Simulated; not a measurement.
A run. Input:

Input:
```yaml
crystal:
  lattice:
    - [4.0107611472, 0.0, 0.0]
    - [0.0, 4.0107611472, 0.0]
    - [0.0, 0.0, 5.6595913453]
  atoms:
    - { symbol: Ga, position: [0.0, 0.0, 0.0] }
    - { symbol: As, position: [0.5, 0.0, 0.2502387696] }
    - { symbol: Al, position: [0.5, 0.5, 0.5] }
    - { symbol: As, position: [0.0, 0.5, 0.7497612304] }
kpoints:
  mp_grid: { grid: [6, 6, 4] }
  band_path:
    path:
      - [[0.0, 0.0, 0.0], [0.0, 0.5, 0.0], [0.5, 0.5, 0.0], [0.0, 0.0, 0.0], [0.0, 0.0, 0.5], [0.0, 0.5, 0.5], [0.5, 0.5, 0.5], [0.0, 0.0, 0.5]]  # Γ-X-M-Γ-Z-R-A-Z
      - [[0.0, 0.5, 0.0], [0.0, 0.5, 0.5]]  # X-R
      - [[0.5, 0.5, 0.0], [0.5, 0.5, 0.5]]  # M-A
      - [VBM, CBM]
    npoints: 8
basis: { xc_grid: 2 }
hamiltonian:
  xc: pbesol
  pseudopotentials: { paw: { folder: ./paw }, kind: paw_fr }
magnetization: { noncollinear: true, spin_orbit: true }
scf:
  n_extra_bands: 12
  convergence: { dr2_threshold: 0.0000000001 }
  occupations: { method: gaussian, width: 0.01 }
checkpoint: { write: soc.run }
output: { eigenvalues: true }
```

Output (shortened):

```
Pseudopotential: Ga, paw, valence charge 13
Pseudopotential: As, paw, valence charge 15
Pseudopotential: Al, paw, valence charge 3
Functional definition: PBEsol
non-collinear run that drives no moment, with spin-orbit …
Crystal: 4 atoms, lattice volume = 91.041 Å³
Basis set: ecut = 420 eV, 1787 PW (Γ), exchange–correlation on 54×54×80 points (8 copies of the dense FFT grid, shifted against one another)
Bands: 58, of which v1, the nominal top of the filled ones, is band 46 counted from 1 (45 counted from 0)
Symmetry: 8 space group operations + 8 with time reversal
k-points: 30 of 144 (time reversal used)
Projection manifold: j_resolved (fully-relativistic pseudo-atomic orbitals)
SCF iter   1: F=—  HF=-13895.901586 eV  |F-HF|=—  |Δ(HF+E_count)|=         —  Δρ=4.17e-2  dr2=1.11e0  dr2_m=0.00e0 (ungated)  ethr=3.10e-3  |M|=0.00e0 ∫|m|=0.00e0 μB  |m|>n=0.0e0 m-floor=0.0e0 τ_xc=0.0e0  β_m=0.30  ⟨swp⟩=6.8  Hψ=7920  notcnv=0  defer=10
preconditioner: auto → Resta (q_TF=auto, 2.435 Å⁻¹)
spin=Noncollinear: Resta preconditioning applied to the charge; magnetization (m_x, m_y, m_z) channels mix plain (no charge-response kernel on spin).
SCF iter   2: F=—  HF=-13895.774585 eV  |F-HF|=—  |Δ(HF+E_count)|=   1.27e-1  Δρ=3.00e-2  dr2=6.06e-1  dr2_m=0.00e0 (ungated)  ethr=2.41e-3  |M|=0.00e0 ∫|m|=0.00e0 μB  |m|>n=0.0e0 m-floor=0.0e0 τ_xc=0.0e0  β_m=0.65  ⟨swp⟩=1.0  Hψ=2012  notcnv=0  defer=57
SCF iter   3: F=—  HF=-13895.615147 eV  |F-HF|=—  |Δ(HF+E_count)|=   1.59e-1  Δρ=3.50e-3  dr2=1.17e-2  dr2_m=0.00e0 (ungated)  ethr=1.32e-3  |M|=0.00e0 ∫|m|=0.00e0 μB  |m|>n=0.0e0 m-floor=0.0e0 τ_xc=0.0e0  β_m=0.57  ⟨swp⟩=2.5  Hψ=2252  notcnv=0  defer=165
SCF iter   4: F=—  HF=-13895.607794 eV  |F-HF|=—  |Δ(HF+E_count)|=   7.35e-3  Δρ=1.90e-3  dr2=2.69e-3  dr2_m=0.00e0 (ungated)  ethr=2.55e-5  |M|=0.00e0 ∫|m|=0.00e0 μB  |m|>n=0.0e0 m-floor=0.0e0 τ_xc=0.0e0  β_m=0.76  ⟨swp⟩=3.9  Hψ=3264  notcnv=0  defer=178
SCF iter   5: F=—  HF=-13895.609697 eV  |F-HF|=—  |Δ(HF+E_count)|=   1.90e-3  Δρ=5.31e-4  dr2=2.57e-4  dr2_m=0.00e0 (ungated)  ethr=5.85e-6  |M|=0.00e0 ∫|m|=0.00e0 μB  |m|>n=0.0e0 m-floor=0.0e0 τ_xc=0.0e0  β_m=0.79  ⟨swp⟩=3.0  Hψ=3124  notcnv=0  defer=178
SCF iter   6: F=—  HF=-13895.609840 eV  |F-HF|=—  |Δ(HF+E_count)|=   1.44e-4  Δρ=1.90e-4  dr2=3.56e-5  dr2_m=0.00e0 (ungated)  ethr=5.59e-7  |M|=0.00e0 ∫|m|=0.00e0 μB  |m|>n=0.0e0 m-floor=0.0e0 τ_xc=0.0e0  β_m=0.69  ⟨swp⟩=2.0  Hψ=3120  notcnv=0  defer=178
SCF iter   7: F=—  HF=-13895.609833 eV  |F-HF|=—  |Δ(HF+E_count)|=   7.90e-6  Δρ=6.59e-5  dr2=2.45e-6  dr2_m=0.00e0 (ungated)  ethr=7.74e-8  |M|=0.00e0 ∫|m|=0.00e0 μB  |m|>n=0.0e0 m-floor=0.0e0 τ_xc=0.0e0  β_m=0.84  ⟨swp⟩=2.0  Hψ=2942  notcnv=0  defer=178
SCF iter   8: F=—  HF=-13895.609837 eV  |F-HF|=—  |Δ(HF+E_count)|=   4.29e-6  Δρ=1.48e-5  dr2=1.51e-7  dr2_m=0.00e0 (ungated)  ethr=5.32e-9  |M|=0.00e0 ∫|m|=0.00e0 μB  |m|>n=0.0e0 m-floor=0.0e0 τ_xc=0.0e0  β_m=0.92  ⟨swp⟩=2.0  Hψ=2490  notcnv=0  defer=178
SCF iter  11: F=-13895.609837 eV  HF=-13895.609837 eV  |F-HF|=4.91e-11  |Δ(HF+E_count)|=  6.13e-10  Δρ=2.51e-7  dr2=8.45e-11  dr2_m=0.00e0 (ungated)  ethr=1.00e-12  |M|=0.00e0 ∫|m|=0.00e0 μB  |m|>n=0.0e0 m-floor=0.0e0 τ_xc=0.0e0  ⟨swp⟩=9.2  Hψ=6762  notcnv=0
SCF 1 converged in 11 iterations: F = -13895.609837 eV  dr2 = 8.45e-11
NSCF: frozen V_eff on 40 k-points
NSCF: frozen V_eff on 40 k-points
NSCF: frozen V_eff on 40 k-points
NSCF: frozen V_eff on 40 k-points
NSCF: frozen V_eff on 18 k-points
NSCF: frozen V_eff on 14 k-points
NSCF: frozen V_eff on 12 k-points
NSCF: frozen V_eff on 12 k-points
NSCF: frozen V_eff on 12 k-points
NSCF: frozen V_eff on 5 k-points
NSCF: frozen V_eff on 5 k-points
NSCF: frozen V_eff on 84 k-points
SCF converged after 11 iterations
Magnetization: |M| = 0.0000 μB,  M = (+0.0000, +0.0000, +0.0000) μB
Absolute magnetization: 0.0000 μB (∫|m|)
  site 0: m = (+0.0000, +0.0000, +0.0000) μB, |m| = 0.0000 μB  (R = 1.01 Å)
  site 1: m = (+0.0000, +0.0000, +0.0000) μB, |m| = 0.0000 μB  (R = 1.01 Å)
  site 2: m = (+0.0000, +0.0000, +0.0000) μB, |m| = 0.0000 μB  (R = 1.01 Å)
  site 3: m = (+0.0000, +0.0000, +0.0000) μB, |m| = 0.0000 μB  (R = 1.01 Å)
Free energy (F): -13895.609837 eV
Harris-Foulkes:  -13895.609837 eV  (|F-HF|=4.91e-11)
Internal energy: -13895.609837 eV  (E = F + TS)
E sigma→0 (E₀):  -13895.609837 eV
Fermi energy:    7.387230 eV
--- Per-component energies (eV) ---
  E_band       = -606.250685
  E_kinetic    = 330.487620
  E_local      = -6342.880093  (includes V_loc(G=0)·N_el)
  E_nonlocal   = -864.905239
  E_hartree    = 3571.177838
  E_xc         = -240.137679
  E_vxc        = -232.824959  (∫ρ·V_xc dr)
  E_paw        = -6352.580382  (= ΣΔE_a)
  E_vpaw       = -638.483632  (= ΣTr[D̂ρ^β])
  E_aug_tail   = -0.000273  (compensation charges beyond the density's cutoff)
  E_ewald      = -3999.596052
  E_core_change = 2.824423  (= ΣΔE_core)
  E_smearing   =  0.000000  (= −TS)
  E_closure    = 0.000000  (closes the sum)
  Σ components = -13895.609837   (vs F -13895.609837, Δ=0.00e0)
  [band-id]    e_kinetic+e_local+e_nonlocal+2·e_hartree+e_vxc+e_vpaw+e_augmentation_tail = -606.250900   (vs E_band -606.250685, Δ=-2.15e-4)
--- Band table (eV; the first three rows and the last of 30) ---
  k-point 0: bands = ["-28.3876", "-28.3876", "-28.3873", "-28.3873", "-28.3668", "-28.3668", "-28.3666", "-28.3666", "-27.6646", "-27.6646", "-27.6643", "-27.6643", "-27.6471", "-27.6471", "-27.6462", "-27.6462", "-27.6369", "-27.6369", "-27.6368", …
  k-point 1: bands = ["-28.3875", "-28.3875", "-28.3873", "-28.3873", "-28.3667", "-28.3667", "-28.3666", "-28.3666", "-27.6645", "-27.6645", "-27.6644", "-27.6644", "-27.6470", "-27.6470", "-27.6463", "-27.6463", "-27.6369", "-27.6369", "-27.6369", …
  k-point 2: bands = ["-28.3874", "-28.3874", "-28.3874", "-28.3874", "-28.3667", "-28.3667", "-28.3667", "-28.3667", "-27.6645", "-27.6645", "-27.6644", "-27.6644", "-27.6467", "-27.6467", "-27.6466", "-27.6466", "-27.6369", "-27.6369", "-27.6369", …
  k-point 29: bands = ["-28.3872", "-28.3872", "-28.3871", "-28.3871", "-28.3664", "-28.3664", "-28.3663", "-28.3663", "-27.6641", "-27.6641", "-27.6638", "-27.6638", "-27.6469", "-27.6469", "-27.6468", "-27.6468", "-27.6363", "-27.6363", "-27.6361", …
```

Cost: about 4 core-minutes (a rough figure) on shared cores.

Space group P-4m2. The start of the workflow was typed in or built on a structure type; neither database checked (COD, Materials Project) lists it. Whether it is the stable phase at ambient conditions was not checked. The PBEsol relaxation kept the symmetry of its start; whether a distortion lowers the energy is not shown.

Potentials: the earlier of the program's two PAW sets. The files were generated under PBE; for other functionals the program regenerates the frozen cores, and for LDA and PBEsol the local potential too.

The program is a plane-wave DFT code.
